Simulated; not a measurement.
**Field gradients of Sb2Se3 from run to run**

Cell of run 1: an entry of the Crystallography Open Database (COD; perhaps a calculated or model structure), atoms as given.

```cif
data_Sb2Se3
_symmetry_space_group_name_H-M 'Pnma'
_symmetry_Int_Tables_number 62
_cell_length_a 11.7940
_cell_length_b 3.9860
_cell_length_c 11.6480
_cell_angle_alpha 90.000
_cell_angle_beta 90.000
_cell_angle_gamma 90.000
loop_
_atom_site_label
_atom_site_type_symbol
_atom_site_symmetry_multiplicity
_atom_site_Wyckoff_symbol
_atom_site_fract_x
_atom_site_fract_y
_atom_site_fract_z
Sb1 Sb 4 c 0.5304 0.2500 0.1721
Sb5 Sb 4 c 0.6475 0.7500 0.4604
Se9 Se 4 c 0.6289 0.7500 0.0553
Se13 Se 4 c 0.7141 0.2500 0.3051
Se17 Se 4 c 0.4464 0.7500 0.3713
```

One atom of each set is listed.

Relaxed positions (PBE, cell held):

Sb1 (0.5255, 0.2500, 0.1722)
Sb5 (0.6483, 0.7500, 0.4613)
Se9 (0.6280, 0.7500, 0.0538)
Se13 (0.7141, 0.2500, 0.3053)
Se17 (0.4445, 0.7500, 0.3698)

All runs are DFT with the program (plane waves and PAW, scalar-relativistic unless spin–orbit coupling is named, Γ-centred meshes, Fermi–Dirac smearing where given) in this cell.

Run 1: PBE, atoms as given; 420 eV, 3×7×3 k-points, smearing 0.02 eV.
Run 2: PBE, atoms relaxed; 420 eV, 3×7×3 k-points, smearing 0.02 eV.
Run 3: r2SCAN, at the relaxed atoms; 500 eV, 3×7×3 k-points, smearing 0.02 eV.
Run 4: PBEsol, at the relaxed atoms; 420 eV, 3×7×3 k-points, smearing 0.02 eV.

| run | Sb1 V_zz (η) | Sb5 V_zz (η) | Se9 V_zz (η) | Se17 V_zz (η) |
| --- | --- | --- | --- | --- |
| 1 | -12.72 (0.39) | -16.98 (0.00) | -28.5 (0.25) | 16.41 (0.84) |
| 2 | -10.79 (0.47) | -14.07 (0.01) | -27.0 (0.16) | 15.54 (0.89) |
| 3 | -11.97 (0.47) | -15.69 (0.03) | -28.4 (0.17) | 16.83 (0.83) |
| 4 | ? | ? | ? | ? |

V_zz in 10²¹ V/m²; 4 of the 5 sets of like atoms are followed.

Problem. Estimate the row of run 4.

Solution. Sb1: -10.41 (0.47); Sb5: -13.56 (0.01); Se9: -26.5 (0.15); Se17: 15.18 (0.91). It lies nearest to run 2, from whose tensors on these sites it differs by 0.51 at most (largest principal value of the difference, on Sb5). Taken one at a time, the positions of the atoms (as given or relaxed) move the tensors on these sites by up to 3.10 (largest principal value of the change, on Sb5), the functional (between the two that differ most) by 2.13 (Sb5).

Without spin–orbit coupling (the program notes it for Sb) the gradients can shift by some per cent, and by up to a factor of two, as the program warns. With these PAW files V_zz is typically within 2 to 3 % of all-electron values, but misses above 10 % occur on Sb. In runs 1, 3 the atoms aren't at the calculated equilibrium (largest force 0.33, 0.33 eV/Å).

Timing: 4 timed runs behind this (inputs of 20 atoms) took 2.1 to 5.3 min of wall time each, on 2 threads of Intel Xeon at 2.5 GHz (Skylake/Cascade Lake). Launch command: `dft run input.yaml --threads 2 --pin off --max-ram 5120MiB --backend cpu --events-out ev --progress --plain --runs-dir out`. The hosts were shared with other jobs. The program was a development build.
